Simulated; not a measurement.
## Property card for two-dimensional CaSe

CaSe:
```xyz
4
Lattice="4.8688 0.0000 0.0000 -2.4344 4.2165 0.0000 0.0000 0.0000 33.0000" Properties=species:S:1:pos:R:3 pbc="T T F"
Ca     0.0000     2.8110    15.1649
Se     2.4344     1.4055    14.9261
Se     0.0000     2.8110    18.0739
Ca     2.4344     1.4055    17.8351
```
The layer is periodic in x and y and isolated along z.

Method: plane-wave PAW r²SCAN+D4. Lattice and atoms are relaxed at this level; other levels are named.

**Structure**

- In-plane lattice = a = 4.869 Å
- Distance between the outermost nuclei = 3.15 Å

**Electronic structure**

- Band gap = 3.95 eV (indirect)
- Valence-band maximum = on the K–Γ line, 59 % of the way from K
- Conduction-band minimum = at K
- Ionisation potential (Kohn–Sham) = 5.77 eV
- Electron affinity (Kohn–Sham) = 1.82 eV
- Electron effective mass, in the valley at K = 0.92 mₑ
- Hole effective mass, in the valley on the K–Γ line, 59 % of the way from K = 8.7 along x, 4.3 along y (mₑ), for the valley at fractional k = (−0.135, 0.271); x and y are not its principal axes, and symmetry-equivalent valleys can have other values along x and y
- Gap with spin–orbit coupling = 3.92 eV
- HSE06 gap on the r²SCAN+D4 cell = 4.24 eV (indirect, with the conduction-band minimum at Γ instead of K)
- HSE06 ionisation potential = 6.11 eV

Space group P-3m1. The layer was typed in or built on a layer type; whether it exists free-standing was not checked. The r²SCAN+D4 relaxation kept the symmetry of its start; its stability against distortions is not shown here. Spin–orbit coupling is left out wherever it is not named.

Potentials: the later of the program's two PAW sets.
